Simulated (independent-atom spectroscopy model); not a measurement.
X-ray reflectivity of Ir / SiO₂ / SiC

Simulated: specular X-ray reflectivity by Parratt recursion with Névot-Croce roughness and Henke factors; no beam divergence or background; θ is the grazing angle of incidence, not 2θ. Photon energy 17479.3 eV; layers from the top.

```tsv
layer	density (g/cm³)	thickness (nm)	roughness of its top (nm)
Ir	22.17	25.3	0.77
SiO₂	2.07	14.1	0.8
SiC	3.21	substrate	0.19
```

```csv
θ (°),log₁₀ R
0.06,-0.02
0.07,-0.03
0.08,-0.03
0.09,-0.03
0.1,-0.04
0.11,-0.04
0.12,-0.05
0.13,-0.05
0.14,-0.06
0.15,-0.06
0.16,-0.07
0.17,-0.08
0.18,-0.08
0.19,-0.09
0.2,-0.10
0.21,-0.11
0.22,-0.13
0.23,-0.14
0.24,-0.17
0.25,-0.20
0.26,-0.24
0.27,-0.31
0.28,-0.44
0.29,-0.62
0.3,-0.74
0.31,-0.91
0.32,-1.16
0.33,-1.21
0.34,-1.16
0.35,-1.28
0.36,-1.58
0.37,-1.83
0.38,-1.69
0.39,-1.57
0.4,-1.64
0.41,-1.89
0.42,-2.25
0.43,-2.33
0.44,-2.13
0.45,-2.02
0.46,-2.04
0.47,-2.22
0.48,-2.58
0.49,-2.98
0.5,-2.72
0.51,-2.44
0.52,-2.37
0.53,-2.49
0.54,-2.80
0.55,-3.26
0.56,-3.34
0.57,-3.07
0.58,-2.90
0.59,-2.87
0.6,-2.94
0.61,-3.14
0.62,-3.56
0.63,-4.04
0.64,-3.62
0.65,-3.29
```

The reflectivity stays below one half from 0.27° on. Away from its ends the grid shows 6 minima deeper than 0.02 in log₁₀ R, and log₁₀ R is -3.3 at 0.65°.
